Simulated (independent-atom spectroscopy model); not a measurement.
X-ray reflectivity of AlAs / GaN / ZnSe / WS₂ / Al₂O₃

Model calculation of the specular X-ray reflectivity by Parratt recursion with Névot-Croce roughness and Henke factors; no beam divergence or background; θ is the grazing angle of incidence, not 2θ. Photon energy 8047.8 eV; layers from the top.

| layer | density (g/cm³) | thickness (nm) | roughness of its top (nm) |
| --- | --- | --- | --- |
| AlAs | 3.54 | 46.5 | 0.29 |
| GaN | 5.84 | 14.3 | 0.22 |
| ZnSe | 4.91 | 15.9 | 0.68 |
| WS₂ | 6.39 | 3.58 | 0.41 |
| Al₂O₃ | 3.95 | substrate | 0.99 |

(θ (°), log₁₀ R): (0.060, -0.01), (0.070, -0.01), (0.080, -0.01), (0.090, -0.01), (0.100, -0.01), (0.110, -0.01), (0.120, -0.01), (0.130, -0.01), (0.140, -0.02), (0.150, -0.02), (0.160, -0.02), (0.170, -0.02), (0.180, -0.02), (0.190, -0.03), (0.200, -0.03), (0.210, -0.03), (0.220, -0.04), (0.230, -0.05), (0.240, -0.06), (0.250, -0.09), (0.260, -0.20), (0.270, -1.56), (0.280, -0.24), (0.290, -0.29), (0.300, -0.81), (0.310, -0.59), (0.320, -0.42), (0.330, -0.50), (0.340, -0.71), (0.350, -1.25), (0.360, -1.06), (0.370, -0.79), (0.380, -0.86), (0.390, -1.27), (0.400, -1.96), (0.410, -2.05), (0.420, -2.44), (0.430, -2.53), (0.440, -1.70), (0.450, -1.47), (0.460, -1.57), (0.470, -1.98), (0.480, -2.39), (0.490, -2.19), (0.500, -2.28), (0.510, -3.34), (0.520, -2.51), (0.530, -1.82), (0.540, -1.61), (0.550, -1.66), (0.560, -1.99), (0.570, -2.82), (0.580, -3.01), (0.590, -2.37), (0.600, -2.28), (0.610, -2.43), (0.620, -2.52), (0.630, -2.37), (0.640, -2.30), (0.650, -2.48)

The reflectivity stays below one half from 0.3° on. Away from its ends the grid shows 8 minima deeper than 0.02 in log₁₀ R, and log₁₀ R is -2.5 at 0.65°.
